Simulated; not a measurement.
Relaxed-ion elastic tensor of EuO (rock salt, Fm-3m) in GPa (Voigt order), r²SCAN (plane waves, PAW); density 8.68 g/cm³, 16.07 Å³ per atom.

```
 220  47.0  47.0   0.0   0.0   0.0
47.0   220  47.0   0.0   0.0   0.0
47.0  47.0   220   0.0   0.0   0.0
 0.0   0.0   0.0  56.4   0.0   0.0
 0.0   0.0   0.0   0.0  56.4   0.0
 0.0   0.0   0.0   0.0   0.0  56.4
```

Task: Is the crystal mechanically stable?

Result: Yes: the smallest eigenvalue of C is 56.4 GPa.

Task: Work out the Voigt, Reuss and Hill averages.

Result: K_V = 105, K_R = 105, K_H = 105; G_V = 68.4, G_R = 65.5, G_H = 67.0 GPa.

Task: Give Young's modulus, Poisson's ratio, Pugh's ratio and the universal anisotropy index.

Result: E = 9KG/(3K + G) = 166 GPa; ν = 0.24; K/G = 1.56 (brittle by the Pugh limit of 1.75); A_U = 5G_V/G_R + K_V/K_R − 6 = 0.22.

Task: Estimate the sound speeds and the Debye temperature.

Result: v_l = √((K + 4G/3)/ρ) = 4730 m/s, v_t = √(G/ρ) = 2780 m/s, mean 3080 m/s; Θ = (h/k)(3n/4πV)^(1/3) v_m = 363 K.

The r²SCAN relaxation kept the symmetry of its start. The final state is ferromagnetic, chosen from 4 collinear starts compared on coarse meshes (ties went to the first, and starts can fall back to one state), not a proven ground state. Textbook magnetic order: ferromagnetic. Caveat: open 4f shells can settle in a state that is not the lowest. Other orbital occupations within this spin state were not tried. No Hubbard U is applied. As this level gives no gap, shear constants depend on the k-mesh and smearing (Fermi–Dirac, 0.1 eV here). Scalar-relativistic: spin–orbit coupling is off unless named, which matters more the heavier the elements.

Potentials: the later of the program's two PAW sets.
